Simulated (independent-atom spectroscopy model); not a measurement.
**Angle-resolved photoemission from 3.6 nm Si₃N₄ on SiC**

Simulated: angle-resolved photoelectron peak ratio of a uniform film on a substrate, with effective attenuation lengths from TPP-2M inelastic mean free paths (nominal band gaps) corrected for elastic scattering by the single-scattering albedo, Dirac-Hartree-Slater cross sections, magic-angle geometry in the dipole approximation. Angles are from the surface normal. Film Si₃N₄ (3.09 g/cm³) on SiC (3.21 g/cm³), photon energy 1486.7 eV, peaks N 1s (film) and C 1s (substrate).

Attenuation lengths: 2.28 nm for the film peak in the film, 2.49 nm for the substrate peak in the film and 2.32 nm in the substrate.

The ratio is R = R∞·[1 − exp(−d/(L_f cos θ))]/exp(−d/(L_s cos θ)), with L_f and L_s the first two lengths and R∞ = 1.963 the ratio of the bulk signals, which holds the third.

```tsv
emission angle (°)	film/substrate ratio
0	6.60
10	6.79
20	7.43
30	8.72
40	11.3
45	13.5
50	17.0
55	22.8
```
